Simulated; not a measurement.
Mg:
```yaml
crystal:
  lattice:
    - [-1.75427, 1.75427, 1.75427]
    - [1.75427, -1.75427, 1.75427]
    - [1.75427, 1.75427, -1.75427]
  atoms:
    - { symbol: Mg, position: [0.00000, 0.00000, 0.00000] }
```

Relaxed with LDA. Special points in fractions of this cell's reciprocal vectors: Γ (0.000, 0.000, 0.000); H (0.500, -0.500, 0.500); N (0.000, 0.000, 0.500); P (0.250, 0.250, 0.250).

**Question.** List the band energies nearest the Fermi level at these points for the unnamed program at the LDA level (PAW).

**Answer.** In eV from the Fermi level; about four levels below and three above (degenerate sets whole), none deeper than 8.9 eV; … stands for higher levels left out; points with the same levels are listed once.

| k | below | above |
|---|---|---|
| Γ | -7.22 | 13.29 13.29 13.29 |
| H | – | 3.97 3.97 3.97 |
| N | -1.56 -0.95 | 8.82 9.63 … |
| P | – | 1.20 1.20 1.20 |

Space group Im-3m (bcc (W type)). The first step of the workflow began from a Materials Project structure, measured or hypothetical; the Crystallography Open Database copy checked does not list it. It is not the phase usual at ambient conditions (space group No. 194). The LDA relaxation kept the symmetry of its start. At this level the phase is mechanically unstable.

Potentials: the earlier of the program's two PAW sets. The files were generated under PBE; for other functionals the program regenerates the frozen cores, and for LDA and PBEsol the local potential too.
